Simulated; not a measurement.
Input file for the program:

Input:
```yaml
crystal:
  lattice:
    - [1.4758, -5.5794, 0.0]
    - [1.4758, 5.5794, 0.0]
    - [0.0, 0.0, 2.9233]
  atoms:
    - { symbol: Si, position: [0.0, 0.0, 0.0] }
    - { symbol: Os, position: [0.35307, 0.64693, 0.5] }
    - { symbol: Os, position: [0.64693, 0.35307, 0.5] }
    - { symbol: B, position: [0.20579, 0.79421, 0.0] }
    - { symbol: B, position: [0.79421, 0.20579, 0.0] }
kpoints:
  mp_grid: { grid: [8, 8, 8] }
basis: { xc_grid: 2 }
hamiltonian:
  xc: pbesol
  pseudopotentials: { kind: paw }
scf:
  occupations: { method: gaussian, width: 0.05 }
relax:
  f_tol: 0.02
  max_steps: 150
  cell: {}
output: { eigenvalues: true }
```

Output (shortened):

```
Pseudopotential: Si, paw, valence charge 4
Pseudopotential: Os, paw, valence charge 16
Pseudopotential: B, paw, valence charge 3
Functional definition: PBEsol
Crystal: 5 atoms, lattice volume = 48.141 Å³
Basis set: ecut = 420 eV, 919 PW (Γ), exchange–correlation on 80×80×40 points (8 copies of the dense FFT grid, shifted against one another)
Bands: 26, of which v1, the nominal top of the filled ones, is band 21 counted from 1 (20 counted from 0)
Symmetry: 8 space group operations
Space group: Cmmm (ITA 65), of the structure as read, at distance tolerance 3.6e-5 Å
k-points: 105 of 512
SCF 1 converged in 6 iterations: F = -23426.684575 eV  dr2 = 1.48e-8
relax step   1: F+E_penalty+E_count = -23426.68457465 eV  Δ(F+E_penalty+E_count) = +0.000e0 eV  max|allowed force component| = 3.742e0 eV/Å  Δτ_max = 0.0000 Å  P = +39.055 GPa  Ω = 48.141 Å³  (6 SCF iters, dr2 threshold 1.00e-7 eV, accepted)
Crystal: 5 atoms, lattice volume = 52.584 Å³
Basis set: ecut = 420 eV, 1007 PW (Γ), exchange–correlation on 80×80×40 points (8 copies of the dense FFT grid, shifted against one another)
SCF 2 converged in 6 iterations: F = -23427.630023 eV  dr2 = 1.70e-8
relax step   2: F+E_penalty+E_count = -23427.63002255 eV  Δ(F+E_penalty+E_count) = -9.454e-1 eV  max|allowed force component| = 1.092e0 eV/Å  Δτ_max = 0.0826 Å  P = -0.996 GPa  Ω = 52.584 Å³  energy of the carried Pulay correction = -4.539e-3 eV  (6 SCF …
Crystal: 5 atoms, lattice volume = 52.476 Å³
Basis set: ecut = 420 eV, 1013 PW (Γ), exchange–correlation on 80×80×40 points (8 copies of the dense FFT grid, shifted against one another)
SCF 3 converged in 6 iterations: F = -23428.057676 eV  dr2 = 6.14e-9
relax step   3: F+E_penalty+E_count = -23428.05767614 eV  Δ(F+E_penalty+E_count) = -4.277e-1 eV  max|allowed force component| = 3.822e-1 eV/Å  Δτ_max = 0.0691 Å  P = -2.818 GPa  Ω = 52.476 Å³  energy of the carried Pulay correction = -4.434e-3 eV  (6 SCF …
Crystal: 5 atoms, lattice volume = 52.206 Å³
SCF 4 converged in 6 iterations: F = -23428.233830 eV  dr2 = 3.97e-9
relax step   4: F+E_penalty+E_count = -23428.23383046 eV  Δ(F+E_penalty+E_count) = -1.762e-1 eV  max|allowed force component| = 1.928e-1 eV/Å  Δτ_max = 0.0293 Å  P = -1.280 GPa  Ω = 52.206 Å³  energy of the carried Pulay correction = -4.169e-3 eV  (6 SCF …
Crystal: 5 atoms, lattice volume = 51.954 Å³
Basis set: ecut = 420 eV, 1021 PW (Γ), exchange–correlation on 80×80×40 points (8 copies of the dense FFT grid, shifted against one another)
SCF 5 converged in 6 iterations: F = -23428.207595 eV  dr2 = 1.15e-8
relax step   5: F+E_penalty+E_count = -23428.20759510 eV  Δ(F+E_penalty+E_count) = +2.624e-2 eV  max|allowed force component| = 7.598e-1 eV/Å  Δτ_max = 0.0156 Å  P = +1.396 GPa  Ω = 51.954 Å³  energy of the carried Pulay correction = -3.921e-3 eV  (6 SCF …
Crystal: 5 atoms, lattice volume = 51.987 Å³
Basis set: ecut = 420 eV, 1009 PW (Γ), exchange–correlation on 80×80×40 points (8 copies of the dense FFT grid, shifted against one another)
SCF 6 converged in 8 iterations: F = -23428.277623 eV  dr2 = 9.62e-13
relax step   6: F+E_penalty+E_count = -23428.27762343 eV  Δ(F+E_penalty+E_count) = -4.379e-2 eV  max|allowed force component| = 1.778e-1 eV/Å  Δτ_max = 0.0056 Å  P = +0.319 GPa  Ω = 51.987 Å³  energy of the carried Pulay correction = -3.953e-3 eV  (8 SCF iters, accepted)
Crystal: 5 atoms, lattice volume = 52.198 Å³
Basis set: ecut = 420 eV, 1017 PW (Γ), exchange–correlation on 80×80×40 points (8 copies of the dense FFT grid, shifted against one another)
SCF 7 converged in 6 iterations: F = -23428.279973 eV  dr2 = 8.25e-10
relax step   7: F+E_penalty+E_count = -23428.27997317 eV  Δ(F+E_penalty+E_count) = -2.350e-3 eV  max|allowed force component| = 1.242e-1 eV/Å  Δτ_max = 0.0227 Å  P = -0.648 GPa  Ω = 52.198 Å³  energy of the carried Pulay correction = -4.161e-3 eV  (6 SCF …
Crystal: 5 atoms, lattice volume = 51.869 Å³
SCF 8 converged in 6 iterations: F = -23428.281157 eV  dr2 = 3.29e-10
relax step   8: F+E_penalty+E_count = -23428.28115658 eV  Δ(F+E_penalty+E_count) = -1.183e-3 eV  max|allowed force component| = 7.645e-3 eV/Å  Δτ_max = 0.0099 Å  P = +1.206 GPa  Ω = 51.869 Å³  energy of the carried Pulay correction = -3.836e-3 eV  (6 SCF …
Crystal: 5 atoms, lattice volume = 52.069 Å³
SCF 9 converged in 6 iterations: F = -23428.282222 eV  dr2 = 2.13e-10
relax step   9: F+E_penalty+E_count = -23428.28222160 eV  Δ(F+E_penalty+E_count) = -1.065e-3 eV  max|allowed force component| = 1.705e-2 eV/Å  Δτ_max = 0.0019 Å  P = +0.005 GPa  Ω = 52.069 Å³  energy of the carried Pulay correction = -4.034e-3 eV  (6 SCF …
Crystal: 5 atoms, lattice volume = 52.069 Å³
Basis set: ecut = 420 eV, 1017 PW (Γ), exchange–correlation on 90×90×40 points (8 copies of the dense FFT grid, shifted against one another)
SCF 10 converged in 6 iterations: F = -23428.308367 eV  dr2 = 5.20e-12
relax step  10: F+E_penalty+E_count = -23428.30836672 eV  Δ(F+E_penalty+E_count) = -2.615e-2 eV  max|allowed force component| = 1.963e-2 eV/Å  Δτ_max = 0.0000 Å  P = +0.721 GPa  Ω = 52.069 Å³  stress off target by 1.87e0 GPa  SCF on the basis re-selected at …
Crystal: 5 atoms, lattice volume = 52.214 Å³
Basis set: ecut = 420 eV, 1021 PW (Γ), exchange–correlation on 90×90×40 points (8 copies of the dense FFT grid, shifted against one another)
SCF 11 converged in 6 iterations: F = -23428.309885 eV  dr2 = 7.37e-11
relax step  11: F+E_penalty+E_count = -23428.30988530 eV  Δ(F+E_penalty+E_count) = -1.519e-3 eV  max|allowed force component| = 2.284e-2 eV/Å  Δτ_max = 0.0017 Å  P = +0.039 GPa  Ω = 52.214 Å³  energy of the carried Pulay correction = -1.080e-4 eV  (6 SCF …
Crystal: 5 atoms, lattice volume = 52.229 Å³
SCF 12 converged in 6 iterations: F = -23428.310031 eV  dr2 = 4.49e-11
relax step  12: F+E_penalty+E_count = -23428.31003113 eV  Δ(F+E_penalty+E_count) = -1.458e-4 eV  max|allowed force component| = 8.860e-3 eV/Å  Δτ_max = 0.0017 Å  P = +0.049 GPa  Ω = 52.229 Å³  energy of the carried Pulay correction = -1.169e-4 eV  (6 SCF …
Crystal: 5 atoms, lattice volume = 52.239 Å³
SCF 13 converged in 6 iterations: F = -23428.310032 eV  dr2 = 1.42e-12
relax step  13: F+E_penalty+E_count = -23428.31003176 eV  Δ(F+E_penalty+E_count) = -6.238e-7 eV  max|allowed force component| = 4.322e-4 eV/Å  Δτ_max = 0.0007 Å  P = +0.012 GPa  Ω = 52.239 Å³  energy of the carried Pulay correction = -1.255e-4 eV  (6 SCF …
Crystal: 5 atoms, lattice volume = 52.239 Å³
SCF 14 converged in 7 iterations: F = -23428.310163 eV  dr2 = 3.54e-16
relax step  14: F+E_penalty+E_count = -23428.31016329 eV  Δ(F+E_penalty+E_count) = -1.315e-4 eV  max|allowed force component| = 3.930e-4 eV/Å  Δτ_max = 0.0000 Å  P = +0.010 GPa  Ω = 52.239 Å³  stress off target by 1.84e-2 GPa  SCF on the basis re-selected at …
SCF converged after 7 iterations
Stability not checked: this state was not tested for a lower state beside it, because too few of the mixer's solves of this state at the end of the SCF gave a …
Free energy (F): -23428.310163 eV
Harris-Foulkes:  -23428.310163 eV  (|F-HF|=3.64e-12)
Internal energy: -23428.308217 eV  (E = F + TS)
E sigma→0 (E₀):  -23428.309190 eV
Entropy (-TS):   -0.001947 eV (-0.389 meV/atom)
Fermi energy:    20.399271 eV
--- Per-component energies (eV) ---
  E_band       = -192.121263
  E_kinetic    = 1276.661968
  E_local      = -2412.823574  (includes V_loc(G=0)·N_el)
  E_nonlocal   = 49.165475
  E_hartree    = 1012.682649
  E_xc         = -653.782408
  E_vxc        = -696.705078  (∫ρ·V_xc dr)
  E_paw        = -18410.713814  (= ΣΔE_a)
  E_vpaw       = -433.785223  (= ΣTr[D̂ρ^β])
  E_aug_tail   = -0.000129  (compensation charges beyond the density's cutoff)
  E_ewald      = -4290.055232
  E_core_change = 0.556849  (= ΣΔE_core)
  E_smearing   = -0.001947  (= −TS)
  E_closure    = 0.000000  (closes the sum)
  Σ components = -23428.310163   (vs F -23428.310163, Δ=0.00e0)
--- Forces (eV/Å), atoms counted from 1 ---
  atom   1  Si     0.00000000     0.00000000     0.00000000
  atom   2  Os     0.00000000    -0.00008121     0.00000000
  atom   3  Os     0.00000000     0.00008121     0.00000000
  atom   4  B      0.00000000     0.00039299     0.00000000
  atom   5  B      0.00000000    -0.00039299     0.00000000
  max |Σ_I F_I| component: 0.0 eV/Å
--- Stress (GPa, compression-positive) ---
        0.018448       0.000000       0.000000
        0.000000       0.009279       0.000000
        0.000000       0.000000       0.001110
  P = ⅓ Tr σ = 0.0096 GPa (0.096 kbar)
--- Band table (eV; the first three rows and the last of 105) ---
  k-point 0: bands = ["-66.2780", "-66.2761", "-25.7083", "-25.6755", "-25.6690", "-25.6597", "-25.6528", "-25.6295", "5.2666", "8.8976", "9.1516", "13.5311", "14.3846", "14.4622", "15.4182", "16.3057", "18.0204", "18.2405", "19.1112", "19.9677", "20.0335", …
  k-point 1: bands = ["-66.2745", "-66.2726", "-25.7314", "-25.7234", "-25.6996", "-25.6688", "-25.6624", "-25.6221", "5.5892", "8.9702", "9.5727", "13.8180", "14.3857", "14.6937", "15.4503", "15.9768", "17.3110", "18.1581", "18.9116", "19.1694", "19.1949", …
  k-point 2: bands = ["-66.2659", "-66.2640", "-25.9007", "-25.8913", "-25.6795", "-25.6525", "-25.6466", "-25.6043", "6.4701", "9.1726", "10.7070", "13.7093", "14.5496", "15.0808", "15.3801", "15.5917", "15.9972", "17.8516", "18.4699", "18.5218", "19.2393", …
  k-point 104: bands = ["-66.2533", "-66.2522", "-26.1311", "-26.1257", "-25.6309", "-25.6301", "-25.6226", "-25.5999", "8.2060", "10.7628", "11.0150", "12.2043", "13.8449", "14.8532", "14.9007", "14.9847", "16.0227", "16.6906", "18.3879", "19.6599", …
--- Relaxed structure (12 steps of the walk, 11 accepted, 2 SCFs on fresh bases) ---
  F+E_penalty+E_count = -23428.31016329 eV   max|allowed force component| = 3.930e-4 eV/Å   (the final SCF, on the basis selected at the relaxed cell)
  cell:  # Å, volume = 52.2393 Å³
    - [1.4402457302204852, -6.51475128658119, 0.0]
    - [1.4402457302204852, 6.51475128658119, 0.0]
    - [0.0, 0.0, 2.7837678595023103]
  atoms:
    - { symbol: Si, position: [-4.362536970337237e-19, 4.362536970337235e-19, 0.0] }
    - { symbol: Os, position: [0.3670479986676749, 0.6329520013323251, 0.5] }
    - { symbol: Os, position: [0.6329520013323251, 0.3670479986676749, 0.5] }
    - { symbol: B, position: [0.21175314853655414, 0.7882468514634459, 0.0] }
    - { symbol: B, position: [0.7882468514634459, 0.21175314853655414, 0.0] }
```

Cost: very roughly 2.1 core-minutes on shared cores.

The start of the workflow was typed in or built on a structure type; neither database checked (COD, Materials Project) lists it. Whether it is the stable phase at ambient conditions was not checked. The PBEsol relaxation kept the symmetry of its start; its stability against distortions is not shown here. No spin polarisation was allowed. Scalar-relativistic: spin–orbit coupling is off unless named, which matters more the heavier the elements.

Potentials: the later of the program's two PAW sets.

The program is a plane-wave DFT code.
